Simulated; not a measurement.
A run. Input:

Input:
```yaml
crystal:
  lattice:
    - [5.1618847261, 0.0, 0.0]
    - [0.0, 5.2122063395, 0.0]
    - [-0.8984598002, 0.0, 5.276949335]
  atoms:
    - { symbol: Hf, position: [0.2757379387, 0.4571239628, 0.708388244] }
    - { symbol: Hf, position: [0.7242620613, 0.5428760372, 0.291611756] }
    - { symbol: Hf, position: [0.7242620613, 0.9571239628, 0.791611756] }
    - { symbol: Hf, position: [0.2757379387, 0.0428760372, 0.208388244] }
    - { symbol: O, position: [0.4491805019, 0.7428185634, 0.9766380489] }
    - { symbol: O, position: [0.5508194981, 0.2571814366, 0.0233619511] }
    - { symbol: O, position: [0.5508194981, 0.2428185634, 0.5233619511] }
    - { symbol: O, position: [0.4491805019, 0.7571814366, 0.4766380489] }
    - { symbol: O, position: [0.0670929866, 0.3285526512, 0.3485172746] }
    - { symbol: O, position: [0.9329070134, 0.6714473488, 0.6514827254] }
    - { symbol: O, position: [0.9329070134, 0.8285526512, 0.1514827254] }
    - { symbol: O, position: [0.0670929866, 0.1714473488, 0.8485172746] }
kpoints:
  mp_grid: { grid: [6, 6, 5] }
  band_path:
    path:
      - [[0.0, 0.0, 0.0], [0.0, 0.5, 0.0], [0.0, 0.5, 0.5], [0.0, 0.0, 0.5], [0.0, 0.0, 0.0], [-0.5, 0.0, 0.5], [-0.5, 0.5, 0.5], [0.0, 0.5, 0.0], [-0.5, 0.5, 0.0], [-0.5, 0.0, 0.0], [0.0, 0.0, 0.0]]  # Γ-Z-D-B-Γ-A-E-Z-C_2-Y_2-Γ
      - [VBM, CBM]
    npoints: 11
basis: { xc_grid: 2 }
hamiltonian:
  xc: pbe
  pseudopotentials: { paw: { folder: ./paw }, kind: paw }
scf:
  n_extra_bands: 24
  convergence: { dr2_threshold: 0.0000000001 }
  occupations: { method: fixed }
checkpoint: { write: static.run }
output:
  forces: true
  stress: true
  eigenvalues: true
  cutoff_correction: 700 eV
  dos:
    e_range: [-15.0, 12.0]
    de: 0.05
    nscf_kmesh: { grid: [8, 8, 8] }
    projected: { site_lists: { cell: [Hf, O] } }
```

Output (shortened):

```
Pseudopotential: Hf, paw, valence charge 26
Pseudopotential: O, paw, valence charge 6
Functional definition: PBE
Crystal: 12 atoms, lattice volume = 141.975 Å³
Basis set: ecut = 420 eV, 2773 PW (Γ), exchange–correlation on 72×72×72 points (8 copies of the dense FFT grid, shifted against one another)
Bands: 100, of which v1, the nominal top of the filled ones, is band 76 counted from 1 (75 counted from 0)
Symmetry: 4 space group operations
Space group: P21/c (ITA 14), of the structure as read, at distance tolerance 5.2e-5 Å
k-points: 64 of 180
SCF iter   1: F=—  HF=-67452.621192 eV  |F-HF|=—  |Δ(HF+E_count)|=         —  Δρ=8.62e-2  dr2=8.52e0  ethr=3.10e-3  ⟨swp⟩=4.0  Hψ=16986  notcnv=0  defer=1171
preconditioner: auto → Resta (q_TF=auto, 2.759 Å⁻¹)
SCF iter   2: F=—  HF=-67450.713144 eV  |F-HF|=—  |Δ(HF+E_count)|=    1.91e0  Δρ=4.09e-2  dr2=2.16e0  ethr=3.10e-3  ⟨swp⟩=2.0  Hψ=12324  notcnv=0  defer=1179
SCF iter   3: F=—  HF=-67450.220676 eV  |F-HF|=—  |Δ(HF+E_count)|=   4.92e-1  Δρ=2.18e-2  dr2=5.96e-1  ethr=1.42e-3  ⟨swp⟩=2.0  Hψ=9230  notcnv=0  defer=1392
SCF iter   4: F=—  HF=-67450.070377 eV  |F-HF|=—  |Δ(HF+E_count)|=   1.50e-1  Δρ=7.24e-3  dr2=5.67e-2  ethr=3.92e-4  ⟨swp⟩=2.0  Hψ=10266  notcnv=0  defer=1387
SCF iter   5: F=—  HF=-67450.106944 eV  |F-HF|=—  |Δ(HF+E_count)|=   3.66e-2  Δρ=3.54e-3  dr2=1.64e-2  ethr=3.73e-5  ⟨swp⟩=2.0  Hψ=9470  notcnv=0  defer=1403
SCF iter   6: F=—  HF=-67450.103641 eV  |F-HF|=—  |Δ(HF+E_count)|=   3.30e-3  Δρ=7.64e-4  dr2=8.59e-4  ethr=1.08e-5  ⟨swp⟩=2.0  Hψ=9367  notcnv=0  defer=1408
SCF iter   7: F=—  HF=-67450.105367 eV  |F-HF|=—  |Δ(HF+E_count)|=   1.73e-3  Δρ=4.93e-4  dr2=3.02e-4  ethr=5.65e-7  ⟨swp⟩=2.0  Hψ=10732  notcnv=0  defer=1407
SCF iter   8: F=—  HF=-67450.105569 eV  |F-HF|=—  |Δ(HF+E_count)|=   2.03e-4  Δρ=4.24e-4  dr2=1.98e-4  ethr=1.99e-7  ⟨swp⟩=2.0  Hψ=10223  notcnv=0  defer=1257
SCF iter  14: F=-67450.105493 eV  HF=-67450.105493 eV  |F-HF|=2.91e-11  |Δ(HF+E_count)|=  5.82e-11  Δρ=2.64e-7  dr2=6.82e-11  ethr=1.00e-12  ⟨swp⟩=12.3  Hψ=37149  notcnv=0
SCF 1 converged in 14 iterations: F = -67450.105493 eV  dr2 = 6.82e-11
NSCF: frozen V_eff on 80 k-points
NSCF: frozen V_eff on 80 k-points
NSCF: frozen V_eff on 80 k-points
NSCF: frozen V_eff on 80 k-points
NSCF: frozen V_eff on 21 k-points
NSCF: frozen V_eff on 16 k-points
NSCF: frozen V_eff on 27 k-points
NSCF: frozen V_eff on 19 k-points
NSCF: frozen V_eff on 12 k-points
NSCF: frozen V_eff on 5 k-points
NSCF: frozen V_eff on 123 k-points
NSCF: frozen V_eff on 170 k-points
SCF converged after 14 iterations
Free energy (F): -67450.105493 eV
Harris-Foulkes:  -67450.105493 eV  (|F-HF|=2.91e-11)
Internal energy: -67450.105493 eV  (E = F + TS)
E sigma→0 (E₀):  -67450.105493 eV
Estimated correction to a cutoff of 700 eV: -0.041946 eV
Fermi energy:    12.556929 eV
--- Per-component energies (eV) ---
  E_band       = -239.810064
  E_kinetic    = 2966.700291
  E_local      = -29869.342285  (includes V_loc(G=0)·N_el)
  E_nonlocal   = 674.569763
  E_hartree    = 14167.564645
  E_xc         = -1637.556833
  E_vxc        = -1748.568690  (∫ρ·V_xc dr)
  E_paw        = -32100.984847  (= ΣΔE_a)
  E_vpaw       = -598.304826  (= ΣTr[D̂ρ^β])
  E_aug_tail   = 0.006547  (compensation charges beyond the density's cutoff)
  E_ewald      = -21651.062775
  E_smearing   =  0.000000  (= −TS)
  E_closure    =  0.000000  (closes the sum)
  Σ components = -67450.105493   (vs F -67450.105493, Δ=0.00e0)
  [band-id]    e_kinetic+e_local+e_nonlocal+2·e_hartree+e_vxc+e_vpaw+e_augmentation_tail = -239.809908   (vs E_band -239.810064, Δ=1.56e-4)
--- Forces (eV/Å), atoms counted from 1 ---
  atom   1  Hf     0.00014985    -0.00113609    -0.00077835
  atom   2  Hf    -0.00014985     0.00113609     0.00077835
  atom   3  Hf    -0.00014985    -0.00113609     0.00077835
  atom   4  Hf     0.00014985     0.00113609    -0.00077835
  atom   5  O      0.00044261    -0.00077267     0.00016046
  atom   6  O     -0.00044261     0.00077267    -0.00016046
  atom   7  O     -0.00044261    -0.00077267    -0.00016046
  atom   8  O      0.00044261     0.00077267     0.00016046
  atom   9  O      0.00069258    -0.00022197    -0.00002875
  atom  10  O     -0.00069258     0.00022197     0.00002875
  atom  11  O     -0.00069258    -0.00022197     0.00002875
  atom  12  O      0.00069258     0.00022197    -0.00002875
  max |Σ_I F_I| component: 0.00e0 eV/Å
--- Stress (GPa, compression-positive) ---
        0.008563       0.000000       0.003133
        0.000000       0.009581       0.000000
        0.003133       0.000000       0.016674
  P = ⅓ Tr σ = 0.0116 GPa (0.116 kbar)
--- Band table (eV; the first three rows and the last of 64) ---
  k-point 0: bands = ["-47.9430", "-47.9254", "-47.9229", "-47.9221", "-16.9517", "-16.9266", "-16.8996", "-16.7354", "-16.6686", "-16.6359", "-16.6124", "-16.5781", "-16.5503", "-16.5501", "-16.4994", "-16.4482", "-5.4287", "-4.1333", "-4.0187", "-3.9650", …
  k-point 1: bands = ["-47.9412", "-47.9268", "-47.9229", "-47.9225", "-16.9284", "-16.8904", "-16.8844", "-16.7582", "-16.6950", "-16.6225", "-16.6077", "-16.5997", "-16.5517", "-16.5401", "-16.5049", "-16.4822", "-5.2840", "-4.0949", "-4.0809", "-3.9592", …
  k-point 2: bands = ["-47.9366", "-47.9310", "-47.9229", "-47.9228", "-16.8654", "-16.8466", "-16.8187", "-16.7809", "-16.7668", "-16.6700", "-16.5902", "-16.5878", "-16.5640", "-16.5429", "-16.5286", "-16.5176", "-4.8999", "-4.4194", "-4.0065", "-3.9528", …
  k-point 63: bands = ["-47.9312", "-47.9312", "-47.9255", "-47.9255", "-16.9287", "-16.9287", "-16.8944", "-16.8944", "-16.6209", "-16.6209", "-16.5585", "-16.5585", "-16.5425", "-16.5425", "-16.4915", "-16.4915", "-4.5703", "-4.5703", "-4.2542", "-4.2542", …
```

Cost: around 10 core-minutes (rough) on shared cores.

Space group P2_1/c. The cell was relaxed with PBE under the symmetry of its start. The run is not spin-polarised. Spin–orbit coupling is left out wherever it is not named.

Potentials: the earlier of the program's two PAW sets.

The program is a plane-wave DFT code.
